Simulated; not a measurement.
The relaxed structure here is a generated cell of Ta2Si: the first start was made by placing the elements on the sites of a structure type, and the end was not matched to a known phase here, so it may be hypothetical.

A relaxed structure of Ta2Si. Level of theory: r2SCAN (plane waves to 500 eV, PAW, scalar-relativistic).

```xyz
9
Lattice="7.0453 0.0000 0.0000 -3.5227 6.1014 0.0000 0.0000 0.0000 3.3876" Properties=species:S:1:pos:R:3 pbc="T T T"
Ta     1.8465     0.0000     0.0000
Ta    -0.9232     1.5991     0.0000
Ta     2.5994     4.5023     0.0000
Ta     4.2021     0.0000     1.6938
Ta    -2.1010     3.6391     1.6938
Ta     1.4216     2.4623     1.6938
Si     0.0000     0.0000     1.6938
Si     0.0000     4.0676     0.0000
Si     3.5227     2.0338     0.0000
```

Question: Find the space group and the Wyckoff positions (tolerance 0.01 Å).

Answer: Space group P-62m (No. 189); a = 7.045 Å, b = 7.045 Å, c = 3.388 Å, α = 90.00°, β = 90.00°, γ = 120.00°

```
atom  site  symmetry       x       y       z
----  ----  --------  ------  ------  ------
Ta      3f       m2m  0.0000  0.2621  0.0000
Ta      3g       m2m  0.4036  0.4036  0.5000
Si      1b      -62m  0.0000  0.0000  0.5000
Si      2c      -6..  0.3333  0.6667  0.0000
```

Question: Give the shortest distances between elements (the closest pairs, up to four, under 3.6 Å).

Answer: Si–Ta 2.51 Å; Ta–Ta 2.90 Å; Si–Si 3.39 Å.

```yaml
volume_per_atom: 16.18 Å³
density: 13.34 g/cm³
band_gap: no gap (metallic)
Density of states at the Fermi level: about 0.94 states/eV/atom (0.05 eV Fermi–Dirac broadening, 8×8×14 k-mesh)
```

No spin polarisation in the result.

The run could not lose the symmetry of its start: the end is stationary, and may be a saddle point rather than a minimum.
